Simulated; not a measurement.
One crystal and one scan (frozen-phonon scan) at two levels, PBE (plane waves to 420 eV, PAW, scalar-relativistic) and r2SCAN (plane waves to 500 eV, PAW, scalar-relativistic), each from its own relaxed cell and on its own mesh. The cell shown is that of PBE.

Relaxed YN (rock salt):

```
YN
1.0
    0.00000     4.90583     4.90583
    2.45292     2.45292     4.90583
    2.45292     2.45292     0.00000
N Y
2 2
Cartesian
  0.00000   0.00000   0.00000
  2.45292   4.90583   2.45292
  2.45292   2.45292   2.45292
  2.45292   4.90583   4.90583
```

The atoms are displaced by Q × the pattern below (from a DFPT mode at X = (0.5, 0.5, 0.0), largest move 1; Q in Å), at fixed cell. (q is in reciprocal vectors of the primitive cell; the cell shown is doubled to hold the pattern.)

```tsv
atom	x	y	z
N1	0.000	0.000	1.000
N2	0.000	0.000	-1.000
Y3	0.000	0.000	0.096
Y4	0.000	0.000	-0.096
```

YN is run without spin polarisation. YN was relaxed with its symmetry unable to fall. Both scans cover Q from -0.280 to 0.280 Å.

ΔE (meV/cell), each from the undisplaced structure of its own level:

```json
[
 {"Q (Å)": "-0.280", "PBE": "842", "r2SCAN": "914"},
 {"Q (Å)": "-0.233", "PBE": "579", "r2SCAN": "629"},
 {"Q (Å)": "-0.187", "PBE": "368", "r2SCAN": "400"},
 {"Q (Å)": "-0.140", "PBE": "206", "r2SCAN": "223"},
 {"Q (Å)": "-0.093", "PBE": "91", "r2SCAN": "withheld"},
 {"Q (Å)": "-0.047", "PBE": "23", "r2SCAN": "25"},
 {"Q (Å)": "0.000", "PBE": "0", "r2SCAN": "0"},
 {"Q (Å)": "0.047", "PBE": "23", "r2SCAN": "25"},
 {"Q (Å)": "0.093", "PBE": "91", "r2SCAN": "withheld"},
 {"Q (Å)": "0.140", "PBE": "206", "r2SCAN": "223"},
 {"Q (Å)": "0.187", "PBE": "368", "r2SCAN": "400"},
 {"Q (Å)": "0.233", "PBE": "579", "r2SCAN": "629"},
 {"Q (Å)": "0.280", "PBE": "842", "r2SCAN": "914"}
]
```

Problem. Estimate the r2SCAN value at -0.093 from the PBE value there and the ratio of the two levels in the two nearest given rows on that side of the minimum.

Solution. At -0.140 and -0.187 the ratio r2SCAN/PBE averages 1.085, which gives 1.085 × 91 = 99 meV/cell. The calculation gives 99 meV/cell, +8.8 % against PBE.

(A displaced cell: forces are minus the slopes of the energy, force constants its curvatures, and phonons follow from these.)
